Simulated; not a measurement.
Relaxed-ion elastic tensor of FeBiO₃ in space group R3c (No. 161; Fe on 6a, Bi on 6a, O on 18b) in GPa (Voigt order), plane-wave PAW PBEsol; density 8.58 g/cm³, 12.11 Å³ per atom.

```
  223    136   60.0   23.7    0.0    0.0
  136    223   60.0  -23.7    0.0    0.0
 60.0   60.0    142    0.0    0.0    0.0
 23.7  -23.7    0.0   36.0    0.0    0.0
  0.0    0.0    0.0    0.0   36.0   23.7
  0.0    0.0    0.0    0.0   23.7   43.7
```

### Question
Is the crystal mechanically stable?

### Answer
Yes: the smallest eigenvalue of C is 15.8 GPa.

### Question
Work out the Voigt, Reuss and Hill averages.

### Answer
K_V = 122, K_R = 109, K_H = 115; G_V = 45.3, G_R = 28.6, G_H = 37.0 GPa.

### Question
Give Young's modulus, Poisson's ratio, Pugh's ratio and the universal anisotropy index.

### Answer
E = 9KG/(3K + G) = 100 GPa; ν = 0.36; K/G = 3.12 (ductile by the Pugh limit of 1.75); A_U = 5G_V/G_R + K_V/K_R − 6 = 3.03.

### Question
Estimate the sound speeds and the Debye temperature.

### Answer
v_l = √((K + 4G/3)/ρ) = 4380 m/s, v_t = √(G/ρ) = 2080 m/s, mean 2340 m/s; Θ = (h/k)(3n/4πV)^(1/3) v_m = 303 K.

The cell was relaxed with PBEsol under the symmetry of its start, as lowered by the spin order. Spin order of the final state: antiferromagnetic, chosen from 4 collinear starts compared on coarse meshes (ties went to the first, and starts can fall back to one state), not a proven ground state. Textbook magnetic order: antiferromagnetic. No Hubbard U is applied. Spin–orbit coupling is left out wherever it is not named.

Potentials: the earlier of the program's two PAW sets. The files were generated under PBE; for other functionals the program regenerates the frozen cores, and for LDA and PBEsol the local potential too.
